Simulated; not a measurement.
Property card for Si2BN

Si₂BN:
```cif
data_BNSi2
_chemical_formula_sum 'B1 N1 Si2'
_space_group_name_H-M_alt 'P 1'
_space_group_IT_number 1
_cell_length_a 5.71846
_cell_length_b 5.71846
_cell_length_c 5.71846
_cell_angle_alpha 31.363
_cell_angle_beta 31.363
_cell_angle_gamma 31.363
loop_
_space_group_symop_operation_xyz
  'x, y, z'
loop_
_atom_site_label
_atom_site_type_symbol
_atom_site_fract_x
_atom_site_fract_y
_atom_site_fract_z
_atom_site_occupancy
B1 B 0.01527 0.01527 0.01527 1
N1 N 0.11323 0.11323 0.11323 1
Si1 Si 0.49004 0.49004 0.49004 1
Si2 Si 0.63149 0.63149 0.63149 1
```

Space group R3m (No. 160); conventional cell a = 3.0913 Å, b = 3.0913 Å, c = 16.2984 Å, α = 90.00°, β = 90.00°, γ = 120.00°.

Method: PBEsol (plane waves, PAW). The cell and atoms are relaxed at this level. Other levels are named where they apply.

Cell and energy:

```json
{
  "volume_per_atom": "11.24 Å³",
  "density": "2.99 g/cm³",
  "Formation energy from the elements (no fitted shifts)": "-0.027 eV/atom"
}
```

Electronic structure:

```json
{
  "electronic_character": "metallic (no gap)",
  "Density of states at the Fermi level": "0.28 states/eV per atom (mean over ±0.08 eV)"
}
```

Mechanics:

```json
{
 "Bulk modulus (Birch–Murnaghan fit)": "130 GPa",
 "Pressure derivative B′": "2.8"
}
```

Phonons:

```json
{
 "highest_zone_centre_frequency": "94.2 meV",
 "zone_centre_stability": "no imaginary mode at Γ"
}
```

The start of the workflow was typed in or built on a structure type; neither database checked (COD, Materials Project) lists it. Its standing as an ambient phase is unchecked. The PBEsol relaxation kept the symmetry of its start. As this level gives no gap, phonon frequencies hold no LO–TO term and depend on the k-mesh and smearing (Fermi–Dirac, 0.1 eV here). The references are the lowest solids computed at this level, not always the standard phases (solids in place of the gases).

Potentials: the earlier of the program's two PAW sets. The files were generated under PBE; for other functionals the program regenerates the frozen cores, and for LDA and PBEsol the local potential too.
